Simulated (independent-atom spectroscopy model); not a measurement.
Simulated: refractive index n = 1 − δ + i β from Henke atomic scattering factors, independent atoms; the tables cover 30 eV to 30 keV.

The intended calculation: MgRePb₂O₆, density 9.228 g/cm³, photon energy 6403.8 eV.

**Question.** This was typed. What does the program do?

```yaml
formula: Mg6Re2PbO
density: 9.228   # g/cm3
photon_energy: 6403.8   # eV
```

**Answer.** It runs and returns δ = 3.813e-05, β = 4.012e-06. The atom counts were typed in reverse order, Mg₆Re₂PbO for MgRePb₂O₆. The sound input gives δ = 3.745e-05 and β = 4.497e-06.
